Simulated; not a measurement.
A generator proposed this cell of IrRh₃.

```
Ir Rh
1.0
     2.68759    0.00000    0.00000
     0.00000    2.68759    0.00000
     0.00000    0.00000    7.60165
Ir Rh
1 3
Cartesian
  1.3438 1.3438 3.8008
  0.0000 0.0000 5.7012
  1.3438 1.3438 0.0000
  0.0000 0.0000 1.9004
```

Computed with an electronic-structure code, DFT PBE, scalar-relativistic, plane waves, PAW. Plane waves to 420 eV, a k mesh through Γ of 6×6×2 on the computed 4-atom cell and Gaussian smearing (0.10 eV); no spin polarisation.

Formation energies are uncorrected and refer to the elements' standard structures at the same level.

**Question.** How far from equilibrium is it?

**Answer.** The pressure is 9.6 GPa (the mean over three directions, positive in compression), the largest force is 0.18 eV/Å, and the energy is +0.02 eV/atom against the elements. The shortest distance is 2.69 Å.

**Question.** How much does it gain on relaxing, and where does it end?

**Answer.** Relaxing gains under 0.1 eV/atom (the start's value is from the coarse mesh, so the gain is rough) in 10 ionic steps and ends at −0.01 eV/atom on the finer mesh. The symmetry stays P4/mmm (No. 123). The volume per atom grows by 3.1 %, from 13.7 to 14.2 Å³. The shortest distance goes from 2.69 Å (Ir–Rh, Ir–Ir and Rh–Rh) to 2.71 Å (Ir–Rh). Conventional cell: a = 2.715 Å, c = 7.682 Å. Ir is surrounded by 8 Rh at 2.71 Å and 4 Ir at 2.71 Å; around Rh on a site of symmetry 4mm lie 4 Ir at 2.71 Å and 8 Rh at 2.71–2.72 Å; Rh on a site of symmetry 4/mmm is surrounded by 12 Rh at 2.71–2.72 Å.

The last run used a 16×16×6 mesh (in the run's order of axes) for its 4-atom cell and Gaussian smearing of 0.10 eV. The k mesh leaves some 4 meV/atom of noise in the energy of each metallic cell. These runs have no spin–orbit coupling, which can matter for Ir. The relaxation can't lower the symmetry of the start. A structure relaxed within its symmetry needn't be a true minimum.

Wall time of the runs with 4 atoms in the input, where recorded: PBE single point (2 runs), 3.8 to 15 s each; PBE cell relaxation (2 runs), 22 s to 3.1 min each. They ran on one thread of Intel Xeon at 2.5 GHz (Skylake/Cascade Lake). Launch command: `dft run input.yaml --threads 1 --pin off --max-ram 2560MiB --backend cpu --events-out ev --progress --plain --runs-dir out`. This isn't a like-for-like benchmark. The hosts were shared, and the program was a development build.
